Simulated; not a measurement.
# Hf2S and its competing phases

The calculation used DFT PBE, scalar-relativistic, plane waves, PAW. All cells share a 420 eV cutoff and Γ-centred k meshes spaced at most about 0.3 Å⁻¹ (about 0.25 or finer for metals, 2π included). No spin polarisation.

The zero of energy is the elements' standard structures at the same level; no fitted shifts are applied.

All energies are static (0 K, no zero-point motion). Spin–orbit coupling, which can matter for Hf, is left out. The reference form of S is held partly by dispersion forces, which this level lacks.

The competitors are the elements and 4 reference phases of this chemical system (from databases or known types: Hf2S, HfS, HfS2, HfS3), relaxed at the same level; other known phases may be missing.

The candidate was reached from: Tl2Au type (I4/mcm).

```yaml
crystal:
  lattice:
    - [-3.07737, 3.07737, 2.86821]
    - [3.07737, -3.07737, 2.86821]
    - [3.07737, 3.07737, -2.86821]
  atoms:
    - { symbol: Hf, position: [0.16404, 0.66404, 0.82807] }
    - { symbol: Hf, position: [0.66404, 0.83596, 0.50000] }
    - { symbol: Hf, position: [0.33596, 0.16404, 0.50000] }
    - { symbol: Hf, position: [0.83596, 0.33596, 0.17193] }
    - { symbol: S, position: [0.75000, 0.75000, 0.00000] }
    - { symbol: S, position: [0.25000, 0.25000, 0.00000] }
```

**Question.** Is it stable, and against what?

**Answer.** Not the lowest form: another structure of the same formula lies lower. Its formation energy is -0.869 eV/atom. The lowest competing phase at this composition is this:

| phase | space group | source | share of atoms | ΔE_f (eV/atom) |
| --- | --- | --- | --- | --- |
| Hf2S | P6_3/mmc (No. 194) | Materials Project | 1.0000 | -1.025 |

The candidate lies 156 meV/atom above this phase (157 meV/atom from unrounded values). The candidate matches no cell in the subsets of the Crystallography Open Database and the Materials Project at hand. It is metastable at best. Whether it is a true minimum wasn't tested by phonons.
